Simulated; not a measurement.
## K2AlPCO7: ³⁹K nuclear quadrupole resonance

Cell: a computed structure from the Materials Project (it need not be an observed phase), taken as it stands.

Space group P2_1/m (No. 11); a = 5.4047, b = 6.5192, c = 9.5011 Å, β = 90.17°.

| site | Wyckoff | site symmetry | x | y | z |
| --- | --- | --- | --- | --- | --- |
| K | 4f | 1 | 0.2441 | 0.4714 | 0.7566 |
| Al | 2e | m | 0.7657 | 0.7500 | 0.6424 |
| P | 2e | m | 0.7328 | 0.2500 | 0.5623 |
| C | 2e | m | 0.7291 | 0.7500 | 0.8910 |
| O11 | 2e | m | 0.2958 | 0.2500 | 0.9795 |
| O12 | 2e | m | 0.9400 | 0.7500 | 0.8234 |
| O13 | 2e | m | 0.5449 | 0.7500 | 0.7996 |
| O14 | 4f | 1 | 0.7629 | 0.4443 | 0.6515 |
| O16 | 2e | m | 0.0699 | 0.7500 | 0.5544 |
| O17 | 2e | m | 0.4693 | 0.2500 | 0.4978 |

One atom of each set is listed.

Method: Kohn–Sham DFT, PBE, plane waves and PAW, scalar-relativistic, 420 eV cutoff, Γ-centred 4×4×3 k-points, Fermi–Dirac smearing 0.02 eV.

³⁹K: I = 3/2, Q = 60.30 mb (year-2017 value). Static lattice, zero field.

(1) Predict the zero-field ³⁹K lines of each site.

(2) And for K-41 (I = 3/2, Q = 73.40 mb) on K?

Results:

(1) For I = 3/2 there is one line, ν = (|C_Q|/2)(1 + η²/3)^½.

| site | atoms | V_zz (10²¹ V/m²) | C_Q (MHz) | η | line frequencies (MHz) |
| --- | --- | --- | --- | --- | --- |
| K | 4 | -1.67 | -2.43 | 0.91 | 1.37 |

(2) C_Q scales with Q to -2.96 MHz, with lines at 1.67 MHz.

The largest force is 0.6 eV/Å, so the atoms aren't at the calculated equilibrium and relaxing them would move these values.

Cost: the run behind this (24 atoms in its input) took 61 s of wall time on one thread of Arm Neoverse V2. The command was `dft run input.yaml --threads 1 --pin off --max-ram 2560MiB --backend cpu --events-out ev --progress --plain --runs-dir out`. The host was shared with other jobs. The program was a development build.
